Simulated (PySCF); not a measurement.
# What different calculations give for GeSe (SMILES [Ge]=[Se])

**Molecular properties.** Dipole moment: 2.07 D (CAM-B3LYP/def2-TZVPD, PySCF) [1]. Dipole moment: 2.24 D (M06-2X/def2-TZVPD, PySCF) [2]. Dipole moment: 1.71 D (PBE/def2-TZVPD, PySCF) [2]. Dipole moment: 1.69 D (r2SCAN/def2-TZVPD, PySCF) [1]. Highest occupied level: -8.76 eV (CAM-B3LYP/def2-TZVPD, PySCF) [1]. Highest occupied level: -8.51 eV (M06-2X/def2-TZVPD, PySCF) [2]. Highest occupied level: -6.61 eV (PBE/def2-TZVPD, PySCF) [2]. Highest occupied level: -6.93 eV (r2SCAN/def2-TZVPD, PySCF) [1]. Mean static polarisability: 60.8 bohr³ (CAM-B3LYP/def2-TZVPD, PySCF) [1]. Mean static polarisability: 62.0 bohr³ (M06-2X/def2-TZVPD, PySCF) [2]. Mean static polarisability: 62.8 bohr³ (PBE/def2-TZVPD, PySCF) [2]. Mean static polarisability: 60.7 bohr³ (r2SCAN/def2-TZVPD, PySCF) [1]. Orbital gap: 7.24 eV (CAM-B3LYP/def2-TZVPD, PySCF) [1]. Orbital gap: 6.80 eV (M06-2X/def2-TZVPD, PySCF) [2]. Orbital gap: 3.38 eV (PBE/def2-TZVPD, PySCF) [2]. Orbital gap: 3.77 eV (r2SCAN/def2-TZVPD, PySCF) [1].

[1] gas phase, geometry PBE0-D3(BJ)/def2-TZVP. [2] gas phase, geometry B3LYP-D3(BJ)/def2-TZVP.

Read each number with its level of theory.
